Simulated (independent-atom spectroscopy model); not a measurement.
X-ray reflectivity of SnO₂ / Al₂O₃

Calculated: specular X-ray reflectivity by Parratt recursion with Névot-Croce roughness and Henke factors; no beam divergence or background; θ is the grazing angle of incidence, not 2θ. Photon energy 17479.3 eV; layers from the top.

```
layer  density (g/cm³)  thickness (nm)  roughness of its top (nm)
 SnO₂             6.87            3.57                       0.32
Al₂O₃             3.95       substrate                       0.61
```

```csv
θ (°),log₁₀ R
0.1,-0.01
0.15,-0.64
0.2,-1.19
0.25,-1.56
0.3,-1.90
0.35,-2.23
0.4,-2.57
0.45,-2.93
0.5,-3.28
0.55,-3.60
0.6,-3.81
0.65,-3.91
0.7,-3.96
0.75,-4.03
0.8,-4.12
0.85,-4.24
0.9,-4.40
0.95,-4.57
1,-4.75
1.05,-4.92
1.1,-5.07
1.15,-5.20
1.2,-5.31
1.25,-5.41
1.3,-5.51
1.35,-5.62
1.4,-5.74
1.45,-5.86
1.5,-5.99
1.55,-6.12
1.6,-6.25
1.65,-6.38
1.7,-6.50
1.75,-6.62
1.8,-6.75
1.85,-6.87
1.9,-6.99
1.95,-7.12
2,-7.25
2.05,-7.38
2.1,-7.51
2.15,-7.64
2.2,-7.77
2.25,-7.91
2.3,-8.04
2.35,-8.18
2.4,-8.31
2.45,-8.45
2.5,-8.59
2.55,-8.74
2.6,-8.88
```

The reflectivity stays below one half from 0.15° on. Away from its ends the grid shows no minima deeper than 0.02 in log₁₀ R, and log₁₀ R is -8.9 at 2.6°.
